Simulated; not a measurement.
BC3:
```
BC3
1.0
    5.14840     0.00000     0.00000
   -2.57420     4.45865     0.00000
    0.00000     0.00000    26.00000
C B
6 2
Cartesian
  1.22467   0.70706  13.00000
  0.00000   1.41412  13.00000
  3.92374   0.70706  13.00000
  1.34953   3.75159  13.00000
  2.57420   3.04452  13.00000
 -1.34953   3.75159  13.00000
  0.00000   2.97243  13.00000
  2.57420   1.48622  13.00000
```
The layer is periodic in x and y and isolated along z.

Relaxed with r²SCAN+D4.

All from r²SCAN+D4 in a plane-wave PAW code, unless another level is named. Give the ionisation potential (Kohn–Sham).

5.72 eV.

What about the HSE06 ionisation potential?

6.47 eV.

And the HSE06 gap on the r²SCAN+D4 cell?

1.82 eV.

Predict the valence-band maximum.

at Γ.

Predict the band gap.

0.87 eV (indirect).

Space group P6/mmm (BC3-type). The layer was typed in or built on a layer type; whether it exists free-standing was not checked. It is flat by the symmetry kept. The r²SCAN+D4 relaxation kept the symmetry of its start; whether a distortion lowers the energy is not shown.

Potentials: the later of the program's two PAW sets.
